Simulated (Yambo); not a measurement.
Absorption of LiPO2H2 (space group C2/m, No. 12) with and without the electron-hole interaction (Yambo, PBEsol bands; 4×4×4 mesh, 14 valence and 10 conduction bands, static screening with 82 bands and a 3 Ry block, scissor 3.21 eV, Tamm-Dancoff; field along x). Axes are Cartesian, with cell vectors (Å) (4.75, -2.76, 0.00), (4.75, 2.76, 0.00), (-2.12, 0.00, 6.24).

```csv
E (eV),"Im ε, BSE","Im ε, independent quasiparticles"
5.10,0.04,0.01
5.20,0.04,0.02
5.30,0.04,0.02
5.40,0.04,0.02
5.50,0.05,0.02
5.60,0.05,0.02
5.70,0.06,0.02
5.80,0.07,0.02
5.90,0.07,0.02
6.00,0.09,0.02
6.10,0.10,0.02
6.20,0.12,0.02
6.30,0.16,0.02
6.40,0.22,0.02
6.50,0.32,0.03
6.60,0.54,0.03
6.70,0.98,0.03
6.80,1.31,0.03
6.90,0.90,0.03
7.00,0.53,0.03
7.10,0.38,0.03
7.20,0.32,0.04
7.30,0.32,0.04
7.40,0.38,0.04
7.50,0.44,0.04
7.60,0.45,0.05
7.70,0.53,0.05
7.80,0.74,0.05
7.90,1.17,0.06
8.00,1.93,0.06
8.10,2.55,0.07
8.20,2.03,0.08
8.30,1.58,0.08
8.40,1.47,0.10
8.50,1.63,0.11
8.60,1.83,0.13
8.70,2.10,0.16
8.80,2.08,0.21
8.90,1.83,0.30
9.00,1.72,0.44
9.10,1.68,0.62
9.20,1.64,0.79
9.30,1.69,0.86
9.40,1.79,0.86
9.50,1.90,1.03
9.60,2.11,1.27
9.70,2.33,1.35
9.80,2.56,1.42
9.90,2.84,1.55
10.00,2.90,1.51
10.10,2.92,1.32
10.20,3.18,1.31
10.30,3.40,1.40
10.40,2.85,1.54
10.50,1.98,1.72
10.60,1.51,1.76
10.70,1.27,1.91
10.80,1.30,2.21
10.90,1.46,2.59
11.00,1.62,2.76
11.10,1.53,2.77
11.20,1.49,2.59
11.30,1.47,2.48
11.40,1.52,2.30
11.50,1.52,2.05
11.60,1.49,1.99
11.70,1.35,2.02
11.80,1.37,2.00
11.90,1.42,2.09
12.00,1.55,2.31
```

The scissor comes from a G0W0 run whose convergence isn't established. Broadening 0.15 eV. The band window holds all transitions up to 13.6 eV. Fine structure above the onset can come from the mesh.

Geometry of the Materials Project entry, not relaxed at this level; primitive cell a = 5.4889 Å, b = 5.4889 Å, c = 6.5895 Å, α = 106.14°, β = 106.14°, γ = 60.28°.

The distance between layers or molecules is the database entry's, not relaxed here. Functionals without dispersion can leave it too large, which widens gaps and weakens the response across layers: the numbers belong to this cell.
